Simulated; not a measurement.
GeS2:
```
CELL_PARAMETERS angstrom
      1.72291     0.99472     7.13938
     -1.72291     0.99472     7.13938
      0.00000    -1.98945     7.13938
ATOMIC_POSITIONS crystal
  Ge 0.00000 0.00000 0.00000
  S  0.26815 0.26815 0.26815
  S  0.73185 0.73185 0.73185
```

Relaxed with PBE. Special points in fractions of this cell's reciprocal vectors: Γ (0.000, 0.000, 0.000); T (0.500, 0.500, 0.500); H2 (0.820, 0.180, 0.500); H0 (0.500, -0.180, 0.180); L (0.500, 0.000, 0.000); S0 (0.340, -0.340, 0.000); S2 (0.660, 0.000, 0.340); F (0.500, 0.000, 0.500).

List the band energies nearest the valence-band maximum at these points for DFT-PBE with PAW potentials.

In eV from the valence-band maximum; about four levels below and three above (degenerate sets whole), none deeper than 8.9 eV; points with the same levels are listed once.

```json
[
 {"k": "Γ", "below": "-0.55 -0.55 -0.20 -0.20", "above": "2.02 4.00 4.87 4.87"},
 {"k": "T", "below": "-0.55 -0.55 -0.20 -0.20", "above": "2.43 4.00 4.87 4.87"},
 {"k": "H2", "below": "-4.26 -3.85 -0.98 -0.88", "above": "2.10 5.77 6.39"},
 {"k": "L", "below": "-2.73 -2.49 -0.93 -0.44", "above": "0.79 4.74 6.24"},
 {"k": "S0", "below": "-4.31 -4.31 -3.90 -0.96 -0.91", "above": "2.10 5.90 6.27"},
 {"k": "F", "below": "-2.73 -2.46 -0.73 -0.42", "above": "0.67 4.82 5.79"}
]
```

Space group R-3m. The cell is a constructed one: a structure type filled with these elements; neither database checked (COD, Materials Project) lists it. COD files the formula under space group No. 14, 43, 82, 122, 217, so this cell is another polymorph or a model. Whether it is the stable phase at ambient conditions was not checked. The cell was relaxed with PBE under the symmetry of its start; its stability against distortions is not shown here. A crystal of weakly bound layers computed without a dispersion correction: the cell and the soft elastic constants depend strongly on that. Spin–orbit coupling is left out wherever it is not named.

Potentials: the later of the program's two PAW sets.
